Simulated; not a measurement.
# Property card for two-dimensional Cr2OTe2

Cr2OTe2:
```yaml
crystal:
  lattice:
    - [3.95942, 0.00000, 0.00000]
    - [0.00000, 3.95942, 0.00000]
    - [0.00000, 0.00000, 34.00000]
  atoms:
    - { symbol: O, position: [0.00000, 0.00000, 0.50000] }
    - { symbol: Cr, position: [0.00000, 0.50000, 0.50000] }
    - { symbol: Cr, position: [0.50000, 0.00000, 0.50000] }
    - { symbol: Te, position: [0.50000, 0.50000, 0.55617] }
    - { symbol: Te, position: [0.50000, 0.50000, 0.44383] }
```
The run is spin-polarised; directions of the spins, atom by atom: 0 ↑ ↓ 0 0.
Free-standing layer in the xy plane with vacuum along z and no interaction between images.

Method: PBE in a plane-wave PAW code. Lattice and atoms are relaxed at this level; other levels are named.

### Structure

| Item | Value |
|---|---|
| In-plane lattice | a = 3.959 Å |
| Distance between the outermost nuclei | 3.82 Å |

### Electronic structure

| Property | Result |
|---|---|
| Electronic character | metallic |
| Work function | 4.40 eV |

### Magnetism

| Item | Value |
|---|---|
| Magnetic order | antiferromagnetic |
| Net moment | 0.00 μB per atom |

Space group P4/mmm (V2Se2O-type). The layer was typed in or built on a layer type; whether it exists free-standing was not checked. The PBE relaxation kept the symmetry of its start, as lowered by the spin order; whether a distortion lowers the energy is not shown. Spin order of the final state: antiferromagnetic, chosen from 3 collinear starts compared on coarse meshes (ties went to the first, and starts can fall back to one state), not a proven ground state. No Hubbard U is applied. The compound may be a true metal, but semilocal functionals without U, or a wrong spin order, can also close a gap. Spin–orbit coupling is left out wherever it is not named.

Potentials: the later of the program's two PAW sets.
